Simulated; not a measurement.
**Property card for CrN**

CrN:
```
CELL_PARAMETERS angstrom
      2.97848     0.00000     0.00000
      0.00000     4.13811     0.00000
      0.00000     0.00000     5.76147
ATOMIC_POSITIONS crystal
  Cr 0.50000 0.50000 0.86096
  Cr 0.00000 0.00000 0.13904
  Cr 0.50000 0.50000 0.36096
  Cr 0.00000 0.00000 0.63904
  N  0.00000 0.50000 0.11273
  N  0.50000 0.00000 0.88727
  N  0.50000 0.00000 0.38727
  N  0.00000 0.50000 0.61273
```
The run is spin-polarised; directions of the spins, atom by atom: ↓ ↓ ↑ ↑ 0 0 0 0.

Space group Pmmn (No. 59); conventional cell a = 2.9785 Å, b = 4.1381 Å, c = 2.8807 Å, α = β = γ = 90.00°.

Method: r²SCAN in a plane-wave PAW code. Geometry: relaxed at this level of theory. Other levels are named where they apply.

### Cell and energy

| Item | Result |
|---|---|
| Volume per atom | 8.88 Å³ |
| Density | 6.17 g/cm³ |
| Formation energy from the elements (no fitted shifts) | -0.85 eV/atom |

### Electronic structure

| Quantity | Value |
|---|---|
| Band gap | 0.28 eV (indirect) |
| Valence-band maximum | off the standard path, at k = (0.255, 0.419, -0.500) in fractions of the reciprocal vectors |
| Conduction-band minimum | at Γ |
| Smallest direct gap on the standard path | 0.65 eV |
| Electron effective mass | 0.086, 0.30, 0.58 mₑ (principal values) |
| Hole effective mass | 0.68, 0.68, 2.5 mₑ (principal values) |

### Magnetism

| Item | Value |
|---|---|
| Magnetic order | antiferromagnetic |
| Net moment | 0.00 μB per atom |

### Mechanics

| Quantity | Result |
|---|---|
| Bulk modulus (Birch–Murnaghan fit) | 266 GPa |
| Pressure derivative B′ | 4.0 |
| Mechanical stability | stable (all eigenvalues of C positive) |
| Hill bulk and shear moduli | 267 and 193 GPa |
| Young's modulus | 467 GPa |
| Poisson's ratio | 0.21 |
| Debye temperature from the elastic constants | 889 K |

### Charges

| Item | Result |
|---|---|
| Bader charges | Cr +1.61, N -1.61 e |

The first step of the workflow began from a Materials Project structure, measured or hypothetical; the Crystallography Open Database copy checked does not list it. COD files the formula under space group No. 225. Whether it is the stable phase at ambient conditions was not checked. The cell was relaxed with r²SCAN under the symmetry of its start, as lowered by the spin order; its stability against distortions is not shown here. Spin order of the final state: antiferromagnetic, chosen from 5 collinear starts compared on coarse meshes (ties went to the first, and starts can fall back to one state), not a proven ground state. Other orbital occupations within this spin state were not tried. No Hubbard U is applied. Point labels and valley counts follow the cell and symmetry of the run, lower than the named group. The references are the lowest solids computed at this level, not always the standard phases (solids in place of the gases).

Potentials: the later of the program's two PAW sets.
